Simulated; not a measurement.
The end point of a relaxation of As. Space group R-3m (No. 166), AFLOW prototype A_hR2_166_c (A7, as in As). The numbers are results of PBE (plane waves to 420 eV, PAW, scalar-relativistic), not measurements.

```xyz
2
Lattice="3.2995 -1.9030 0.0000 3.2995 1.9030 0.0000 -2.2002 0.0000 3.6216" Properties=species:S:1:pos:R:3 pbc="T T T"
As     1.1000     0.0000     1.1657
As     3.2989     0.0000     2.4559
```

```json
{
 "volume_per_atom": "22.74 Å³",
 "band_gap": "zero (metallic)",
 "Density of states at the Fermi level": "about 0.094 states/eV/atom (0.05 eV Fermi–Dirac broadening, 15×15×13 k-mesh)",
 "shortest_distances": "As–As 2.55 Å",
 "k-mesh": "15×15×13"
}
```

No spin polarisation in the result.

It was reached from a disturbed copy of a P6₃/mmc (No. 194) cell, against which it lies -0.43 eV/atom.
